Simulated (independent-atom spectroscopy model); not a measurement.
Simulated ion backscattering from a thin film (Rutherford cross sections with L'Ecuyer screening, mean atomic weights, no energy loss or resonances); ideal resolution, and atoms about as light as the ion give no peak. Conditions: 0.3 MeV ¹H ions, scattering angle 170°.

Problem. Which composition gives this spectrum?

| energy (keV) | relative intensity |
| --- | --- |
| 233.6 | 57.4 |
| 263.7 | 57.8 |
| 278.9 | 79.9 |
| 280.2 | 100.0 |

In this model the signal per atom, relative to the largest, is 0.0820 for the peak at 233.6, 0.289 for the peak at 263.7, 0.799 for the peak at 278.9, 1.00 for the peak at 280.2.

A. MnNi₃P₄O₁₆
B. Mn₃NiP₄O₁₆
C. Mn₂Ni₂PO₆
D. MnNiP₂O₇

Solution. D. Assignments: 233.6 O, 263.7 P, 278.9 Mn, 280.2 Ni. Intensity over signal per atom gives O 57.4/0.0820 ≈ 700, P 57.8/0.289 ≈ 200, Mn 79.9/0.799 ≈ 100, Ni 100.0/1.00 ≈ 100, in the ratio 7 : 2 : 1 : 1.
